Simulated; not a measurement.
Polymorphs of PbSe, each relaxed with r²SCAN+D4 (plane waves, PAW):

A: Cmcm
a = 4.2906 Å, b = 12.1036 Å, c = 4.4414 Å, α = 90.00°, β = 90.00°, γ = 90.00°

```csv
atom,site,symmetry,x,y,z
Pb,4c,m2m,0.0000,0.6300,0.2500
Se,4c,m2m,0.0000,0.1380,0.7500
```

B: rock salt (Fm-3m)
a = b = c = 6.1521 Å, α = β = γ = 90.00°

```json
[
 {"atom": "Pb", "site": "4b", "symmetry": "m-3m", "x": "0.5000", "y": "0.5000", "z": "0.5000"},
 {"atom": "Se", "site": "4a", "symmetry": "m-3m", "x": "0.0000", "y": "0.0000", "z": "0.0000"}
]
```

Question: Rank these by energy per atom at 0 K (lowest first), as r²SCAN+D4 gives it.

Answer: B (+0 meV/atom), A (+36 meV/atom)

Question: Give each one's gap.

Answer: A 1.21 eV; B 0.62 eV.

Not the usual ambient phase: A. All cells were relaxed under the symmetry of their starts (and spin orders); stability against distortions was not tested throughout. Scalar-relativistic: spin–orbit coupling is off unless named, which matters more the heavier the elements.

Energies hold the estimated change up to a 700 eV cutoff; steps of a few meV lie near the error of the meshes.

Potentials: the later of the program's two PAW sets.
